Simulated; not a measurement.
## TePd: computed property card

TePd:
Space group P6₃/mmc (No. 194); a = b = 4.1857 Å, c = 5.7381 Å, α = β = 90.00°, γ = 120.00°

| atom | site | symmetry | x | y | z |
|---|---|---|---|---|---|
| Te | 2c | -6m2 | 0.3333 | 0.6667 | 0.2500 |
| Pd | 2a | -3m. | 0.0000 | 0.0000 | 0.0000 |

Space group P6_3/mmc (No. 194), NiAs type; conventional cell a = 4.186 Å, b = 4.186 Å, c = 5.738 Å, α = 90.00°, β = 90.00°, γ = 120.00°.

Method: DFT-r²SCAN with PAW potentials. The cell and atoms are relaxed at this level. Other levels are named where they apply.

### Cell and energy

| Property | Result |
|---|---|
| Volume per atom | 21.77 Å³ |
| Density | 8.93 g/cm³ |
| Formation energy from the elements (no fitted shifts) | -0.36 eV/atom |

### Electronic structure

| Item | Value |
|---|---|
| Electronic character | metallic (no gap) |
| Density of states at the Fermi level | 0.47 states/eV per atom (mean over ±0.08 eV) |

The workflow started from a Materials Project entry (that database holds measured and hypothetical structures alike); the Crystallography Open Database files this formula in space group No. 194, but the cells were not matched. Its standing as an ambient phase is unchecked. The r²SCAN relaxation kept the symmetry of its start; its stability against distortions is not shown here. No spin polarisation was allowed. The references are the lowest solids computed at this level, not always the standard phases. Scalar-relativistic: spin–orbit coupling is off unless named, which matters more the heavier the elements.

Potentials: the earlier of the program's two PAW sets. The files were generated under PBE; for other functionals the program regenerates the frozen cores, and for LDA and PBEsol the local potential too.
